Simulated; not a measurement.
A starting guess for Ca:

```
CELL_PARAMETERS angstrom
      0.00000     2.79000     2.79000
      2.79000     0.00000     2.79000
      2.79000     2.79000     0.00000
ATOMIC_POSITIONS crystal
  Ca 0.00000 0.00000 0.00000
```

What pressure does plane-wave PAW r²SCAN find here?

-0.1 GPa.

Cell and atoms are relaxed under the start's symmetry. What changes?

The volume shrinks by 0.8 % and the energy changes by 0 meV/atom; space group Fm-3m. Structure at the end of this first relaxation, on a coarse k-mesh:
```
CELL_PARAMETERS angstrom
      0.00000     2.78238     2.78238
      2.78238     0.00000     2.78238
      2.78238     2.78238     0.00000
ATOMIC_POSITIONS crystal
  Ca 0.00000 0.00000 0.00000
```

Symmetry was held in the r²SCAN relaxation.

Potentials: the later of the program's two PAW sets.
